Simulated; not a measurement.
Input file for the unnamed code:

Unnamed-code input:
```yaml
crystal:
  lattice:
    - [5.9816540325, 3.4535095658, 3.749454707]
    - [-5.9816540325, 3.4535095658, 3.749454707]
    - [0.0, -6.9070191317, 3.749454707]
  atoms:
    - { symbol: Te, position: [0.0, 0.0, 0.0] }
    - { symbol: Te, position: [0.8838123626, 0.4543517267, 0.7185564118] }
    - { symbol: Te, position: [0.1161876374, 0.5456482733, 0.2814435882] }
    - { symbol: Te, position: [0.7185564118, 0.8838123626, 0.4543517267] }
    - { symbol: Te, position: [0.2814435882, 0.1161876374, 0.5456482733] }
    - { symbol: Te, position: [0.4543517267, 0.7185564118, 0.8838123626] }
    - { symbol: Te, position: [0.5456482733, 0.2814435882, 0.1161876374] }
    - { symbol: Pd, position: [0.3786104063, 0.3786104063, 0.3786104063] }
    - { symbol: Pd, position: [0.6213895937, 0.6213895937, 0.6213895937] }
    - { symbol: Pd, position: [0.3159402556, 0.007462213, 0.2133582068] }
    - { symbol: Pd, position: [0.6840597444, 0.992537787, 0.7866417932] }
    - { symbol: Pd, position: [0.2133582068, 0.3159402556, 0.007462213] }
    - { symbol: Pd, position: [0.7866417932, 0.6840597444, 0.992537787] }
    - { symbol: Pd, position: [0.007462213, 0.2133582068, 0.3159402556] }
    - { symbol: Pd, position: [0.992537787, 0.7866417932, 0.6840597444] }
    - { symbol: Pd, position: [0.1417366442, 0.6684613807, 0.9872877891] }
    - { symbol: Pd, position: [0.8582633558, 0.3315386193, 0.0127122109] }
    - { symbol: Pd, position: [0.9872877891, 0.1417366442, 0.6684613807] }
    - { symbol: Pd, position: [0.0127122109, 0.8582633558, 0.3315386193] }
    - { symbol: Pd, position: [0.6684613807, 0.9872877891, 0.1417366442] }
    - { symbol: Pd, position: [0.3315386193, 0.0127122109, 0.8582633558] }
    - { symbol: Pd, position: [0.6838569641, 0.2281650541, 0.4500308974] }
    - { symbol: Pd, position: [0.3161430359, 0.7718349459, 0.5499691026] }
    - { symbol: Pd, position: [0.4500308974, 0.6838569641, 0.2281650541] }
    - { symbol: Pd, position: [0.5499691026, 0.3161430359, 0.7718349459] }
    - { symbol: Pd, position: [0.2281650541, 0.4500308974, 0.6838569641] }
    - { symbol: Pd, position: [0.7718349459, 0.5499691026, 0.3161430359] }
kpoints:
  mp_grid: { grid: [6, 6, 6] }
hamiltonian:
  xc: r2scan
  pseudopotentials: { kind: paw }
scf:
  occupations: { method: gaussian, width: 0.05 }
relax:
  f_tol: 0.01
  max_steps: 60
  cell: { stress_tol: 0.015 }
output: { eigenvalues: true }
```

Output (shortened):

```
Relaxation: its limit of steps is 60 (relax.max_steps)
Pseudopotentials: kind: paw
Pseudopotential: Te, paw, valence charge 16
Pseudopotential: Pd, paw, valence charge 18
Functional definition: r2SCAN
Crystal: 27 atoms, lattice volume = 464.731 Å³
Basis set: ecut = 500 eV, 11779 PW (Γ), exchange–correlation on 240×240×240 points (64 copies of the dense FFT grid, shifted against one another)
Bands: 284, of which v1, the nominal top of the filled ones, is band 236 counted from 1 (235 counted from 0)
Symmetry: 6 space group operations
Space group: R-3 (ITA 148), of the structure as read, at distance tolerance 7.7e-5 Å
k-points: 40 of 216
PAW frozen core: Te, regenerated for the run's functional
PAW frozen core: Pd, regenerated for the run's functional
Initial wavefunctions: pseudopotential atomic-orbital guess
Eigensolver: davidson
Functional: x = r2scan, c = r2scan; τ floored in thin density (d = 2e-4 eV/Å³)
all-band conjugate gradients solve this SCF's bands
SCF 1 converged in 11 iterations: F = -188686.448554 eV  dr2 = 1.63e-8
relax step   1: F+E_penalty+E_count = -188686.44855391 eV  Δ(F+E_penalty+E_count) = +0.000e0 eV  max|allowed force component| = 8.848e-3 eV/Å  Δτ_max = 0.0000 Å  P = +0.024 GPa  Ω = 464.731 Å³  (11 SCF iters, dr2 threshold 1.00e-7 eV, accepted)
density extrapolation: transplant  |δρ|_rms = 4.346e-2 e/Å³  SAD shift = 9.181e-3 e/Å³
Crystal: 27 atoms, lattice volume = 464.809 Å³
Initial density: handed on by an earlier stage of this run
Initial wavefunctions: those handed on with the density
SCF 2 converged in 9 iterations: F = -188686.448667 eV  dr2 = 1.84e-9
relax step   2: F+E_penalty+E_count = -188686.44866721 eV  Δ(F+E_penalty+E_count) = -1.133e-4 eV  max|allowed force component| = 3.912e-3 eV/Å  Δτ_max = 0.0029 Å  P = -0.024 GPa  Ω = 464.809 Å³  energy of the carried Pulay correction = -1.006e-4 eV  (9 SCF …
density extrapolation: transplant  |δρ|_rms = 4.344e-2 e/Å³  SAD shift = 6.964e-3 e/Å³
Crystal: 27 atoms, lattice volume = 464.649 Å³
SCF 3 converged in 10 iterations: F = -188686.448956 eV  dr2 = 4.43e-10
relax step   3: F+E_penalty+E_count = -188686.44895644 eV  Δ(F+E_penalty+E_count) = -2.892e-4 eV  max|allowed force component| = 3.123e-3 eV/Å  Δτ_max = 0.0027 Å  P = +0.013 GPa  Ω = 464.649 Å³  energy of the carried Pulay correction = +9.787e-5 eV  (10 SCF …
density extrapolation: transplant  |δρ|_rms = 4.345e-2 e/Å³  SAD shift = 1.105e-2 e/Å³
Crystal: 27 atoms, lattice volume = 464.636 Å³
SCF 4 converged in 11 iterations: F = -188686.449045 eV  dr2 = 9.98e-11
relax step   4: F+E_penalty+E_count = -188686.44904548 eV  Δ(F+E_penalty+E_count) = -8.904e-5 eV  max|allowed force component| = 4.835e-3 eV/Å  Δτ_max = 0.0040 Å  P = +0.001 GPa  Ω = 464.636 Å³  energy of the carried Pulay correction = +1.123e-4 eV  (11 SCF …
Crystal: 27 atoms, lattice volume = 464.636 Å³
Initial wavefunctions: pseudopotential atomic-orbital guess (no wavefunctions were taken with the density)
SCF 5 converged in 4 iterations: F = -188686.448929 eV  dr2 = 1.12e-11
relax step   5: F+E_penalty+E_count = -188686.44892897 eV  Δ(F+E_penalty+E_count) = +1.165e-4 eV  max|allowed force component| = 4.838e-3 eV/Å  Δτ_max = 0.0000 Å  P = +0.001 GPa  Ω = 464.636 Å³  stress off target by 1.65e-3 GPa  SCF on the basis re-selected …
SCF converged after 4 iterations
Stability not checked: this state was not tested for a lower state beside it, because too few of the mixer's solves of this state at the end of the SCF gave a …
Free energy (F): -188686.448929 eV
Harris-Foulkes:  -188686.448929 eV  (|F-HF|=2.91e-11)
Internal energy: -188686.434601 eV  (E = F + TS)
E sigma→0 (E₀):  -188686.441765 eV
Entropy (-TS):   -0.014328 eV (-0.531 meV/atom)
Fermi energy:    17.977913 eV
--- Per-component energies (eV) ---
  E_band       = -4811.356286
  E_kinetic    = 11613.624923
  E_local      = -44448.156571  (includes V_loc(G=0)·N_el)
  E_nonlocal   = 2209.489917
  E_hartree    = 20303.005129
  E_xc         = -4016.074813
  E_vxc        = -5439.621563  (∫ρ·V_xc dr)
  E_paw        = -108280.502613  (= ΣΔE_a)
  E_vpaw       = -9743.664161  (= ΣTr[D̂ρ^β])
  E_aug_tail   = 0.001930  (compensation charges beyond the density's cutoff)
  E_vtau       = 390.959030  (kinetic-family band-sum trace: ∫τ·v_τ [+ j·A + Jᵃ·Aᵃ] dr)
  E_ewald      = -66060.774759
  E_core_change = -7.047743  (= ΣΔE_core)
  E_smearing   = -0.014328  (= −TS)
  E_closure    = 0.000000  (closes the sum)
  Σ components = -188686.448929   (vs F -188686.448929, Δ=0.00e0)
--- Forces (eV/Å), atoms counted from 1 ---
  atom   1  Te     0.00000000     0.00000000     0.00000000
  atom   2  Te    -0.00005993    -0.00048382     0.00021732
  atom   3  Te     0.00005993     0.00048382    -0.00021732
  atom   4  Te     0.00044897     0.00019001     0.00021732
  atom   5  Te    -0.00044897    -0.00019001    -0.00021732
  atom   6  Te    -0.00038904     0.00029382     0.00021732
  atom   7  Te     0.00038904    -0.00029382    -0.00021732
  atom   8  Pd     0.00000000     0.00000000     0.00483773
  atom   9  Pd     0.00000000     0.00000000    -0.00483773
  atom  10  Pd     0.00112951     0.00118903     0.00122278
  atom  11  Pd    -0.00112951    -0.00118903    -0.00122278
  atom  12  Pd    -0.00159448     0.00038367     0.00122278
  atom  13  Pd     0.00159448    -0.00038367    -0.00122278
  atom  14  Pd     0.00046497    -0.00157270     0.00122278
  atom  15  Pd    -0.00046497     0.00157270    -0.00122278
  atom  16  Pd    -0.00034184     0.00102741     0.00065505
  atom  17  Pd     0.00034184    -0.00102741    -0.00065505
  atom  18  Pd    -0.00071884    -0.00080974     0.00065505
  atom  19  Pd     0.00071884     0.00080974    -0.00065505
  atom  20  Pd     0.00106068    -0.00021767     0.00065505
  atom  21  Pd    -0.00106068     0.00021767    -0.00065505
  atom  22  Pd     0.00071055     0.00078816     0.00056539
  atom  23  Pd    -0.00071055    -0.00078816    -0.00056539
  atom  24  Pd    -0.00103785     0.00022128     0.00056539
  atom  25  Pd     0.00103785    -0.00022128    -0.00056539
  atom  26  Pd     0.00032729    -0.00100944     0.00056539
  atom  27  Pd    -0.00032729     0.00100944    -0.00056539
  max |Σ_I F_I| component: 7.16e-18 eV/Å
--- Stress (GPa, compression-positive) ---
        0.000551       0.000000       0.000000
        0.000000       0.000551       0.000000
        0.000000       0.000000       0.001650
  P = ⅓ Tr σ = 0.0009 GPa (0.009 kbar)
  The stress holds the Pulay correction. Without it, at fixed plane waves, as pw.x and ABINIT print it: P = -0.1979 GPa
  The stress includes an estimate of the error left by incomplete SCF convergence (largest component  0.0000 GPa …
--- Band table (eV; the first three rows and the last of 40) ---
  k-point 0: bands = ["-68.8359", "-68.8343", "-68.8343", "-68.8342", "-68.8342", "-68.8330", "-68.6450", "-68.6344", "-68.5592", "-68.5575", "-68.5575", "-68.5531", "-68.5531", "-68.5506", "-68.4845", "-68.4842", "-68.4834", "-68.4834", "-68.4833", …
  k-point 1: bands = ["-68.8359", "-68.8346", "-68.8343", "-68.8342", "-68.8339", "-68.8330", "-68.6450", "-68.6344", "-68.5592", "-68.5575", "-68.5575", "-68.5531", "-68.5531", "-68.5506", "-68.4845", "-68.4842", "-68.4834", "-68.4834", "-68.4833", …
  k-point 2: bands = ["-68.8358", "-68.8349", "-68.8343", "-68.8342", "-68.8337", "-68.8331", "-68.6450", "-68.6344", "-68.5593", "-68.5575", "-68.5575", "-68.5531", "-68.5531", "-68.5506", "-68.4845", "-68.4843", "-68.4834", "-68.4834", "-68.4833", …
  k-point 39: bands = ["-68.8353", "-68.8353", "-68.8347", "-68.8339", "-68.8334", "-68.8334", "-68.6450", "-68.6344", "-68.5593", "-68.5575", "-68.5575", "-68.5531", "-68.5531", "-68.5507", "-68.4845", "-68.4844", "-68.4834", "-68.4834", "-68.4833", …
  band table: 284 of 284 bands, residual norms ≤ 1.0e-3 eV
--- Relaxed structure (4 steps of the walk, 4 accepted, 1 SCFs on fresh bases) ---
  F+E_penalty+E_count = -188686.44892897 eV   max|allowed force component| = 4.838e-3 eV/Å   (the final SCF, on the basis selected at the relaxed cell)
to start a new deck from the relaxed geometry:
  cell:  # Å, volume = 464.6363 Å³
    - [5.980072886000059, 3.4525966904890444, 3.750676415243818]
    - [-5.980072886000059, 3.4525966904890444, 3.750676415243818]
    - [0.0, -6.905193381028104, 3.7506764151977765]
  atoms:
    - { symbol: Te, position: [0.0, 0.0, 0.0] }
    - { symbol: Te, position: [0.88363754171218, 0.4541591331592658, 0.7185728582312318] }
    - { symbol: Te, position: [0.11636245828781991, 0.5458408668407342, 0.2814271417687678] }
    - { symbol: Te, position: [0.7185728582312322, 0.88363754171218, 0.4541591331592657] }
    - { symbol: Te, position: [0.2814271417687678, 0.11636245828781988, 0.5458408668407342] }
    - { symbol: Te, position: [0.45415913315926576, 0.7185728582312321, 0.8836375417121801] }
    - { symbol: Te, position: [0.5458408668407342, 0.2814271417687679, 0.11636245828781994] }
    - { symbol: Pd, position: [0.37853956187987087, 0.37853956187987087, 0.37853956187987087] }
    - { symbol: Pd, position: [0.621460438120129, 0.621460438120129, 0.621460438120129] }
    - { symbol: Pd, position: [0.316635872873426, 0.007419675204726139, 0.21376765823885666] }
    - { symbol: Pd, position: [0.6833641271265738, 0.9925803247952737, 0.7862323417611432] }
    - { symbol: Pd, position: [0.21376765823885663, 0.316635872873426, 0.007419675204726139] }
    - { symbol: Pd, position: [0.7862323417611435, 0.683364127126574, 0.9925803247952738] }
    - { symbol: Pd, position: [0.007419675204726139, 0.21376765823885663, 0.316635872873426] }
    - { symbol: Pd, position: [0.9925803247952736, 0.7862323417611433, 0.6833641271265737] }
    - { symbol: Pd, position: [0.14173216567559904, 0.669052616463905, 0.9875585144158288] }
    - { symbol: Pd, position: [0.8582678343244011, 0.3309473835360952, 0.012441485584171408] }
    - { symbol: Pd, position: [0.9875585144158283, 0.1417321656755987, 0.6690526164639048] }
    - { symbol: Pd, position: [0.012441485584171574, 0.8582678343244012, 0.3309473835360953] }
    - { symbol: Pd, position: [0.669052616463905, 0.9875585144158286, 0.14173216567559882] }
    - { symbol: Pd, position: [0.3309473835360951, 0.012441485584171463, 0.8582678343244011] }
    - { symbol: Pd, position: [0.6833386851099883, 0.22762646209711107, 0.4508350401387018] }
    - { symbol: Pd, position: [0.3166613148900118, 0.772373537902889, 0.5491649598612984] }
    - { symbol: Pd, position: [0.45083504013870174, 0.6833386851099883, 0.22762646209711096] }
    - { symbol: Pd, position: [0.5491649598612983, 0.31666131489001176, 0.772373537902889] }
    - { symbol: Pd, position: [0.22762646209711104, 0.45083504013870174, 0.6833386851099883] }
    - { symbol: Pd, position: [0.7723735379028888, 0.5491649598612981, 0.3166613148900117] }
```

Cost: around 50 core-minutes (rough) on shared cores.

The workflow started from a Materials Project entry (that database holds measured and hypothetical structures alike); the Crystallography Open Database copy checked does not list it. Its standing as an ambient phase is unchecked. The cell was relaxed with r²SCAN under the symmetry of its start; its stability against distortions is not shown here. No spin polarisation was allowed. Spin–orbit coupling is left out wherever it is not named.

Potentials: the later of the program's two PAW sets.

The unnamed code is a plane-wave DFT program.
